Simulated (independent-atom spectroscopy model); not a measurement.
# AgSbPb₂S₄: electron backscattering and penetration

Material: AgSbPb₂S₄, density 6.431 g/cm³ (from a DFT-relaxed cell). Monte Carlo simulation with 6000 electron tracks, free-atom Dirac elastic cross sections and the Joy-Luo stopping power; no straggling, secondaries or channelling.

Input settings:

```yaml
task: "sem"
elements: ["Ag", "Sb", "Pb", "S"]
counts: [1, 1, 2, 4]
density: 6.431   # g/cm^3
beam_energy: [3, 15, 50]   # keV
tilt: 0   # deg
```

Beam tilt 0° from the normal.

```csv
beam (keV),backscatter coefficient,mean exit energy / beam energy,depth holding 99 % of tracks (nm),median deposition depth (nm),radius holding 90 % of exits (nm)
3,0.39,0.71,91,26,41
15,0.41,0.75,950,280,490
50,0.44,0.75,6700,1900,3500
```

Run: 2.2 s of CPU time on 1 thread of Intel(R) Xeon(R) Processor @ 2.60GHz (shared host), peak memory 0.87 GiB.
